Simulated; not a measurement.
**Question.** AlRu (CsCl type, Pm-3m) is relaxed with plane-wave PAW PBEsol. What lattice parameters of the conventional cell result?

**Answer.** a = 2.976 Å.

The PBEsol relaxation kept the symmetry of its start; of distortions, only those at the zone centre were tested. The run is not spin-polarised.

Potentials: the earlier of the program's two PAW sets. The files were generated under PBE; for other functionals the program regenerates the frozen cores, and for LDA and PBEsol the local potential too.
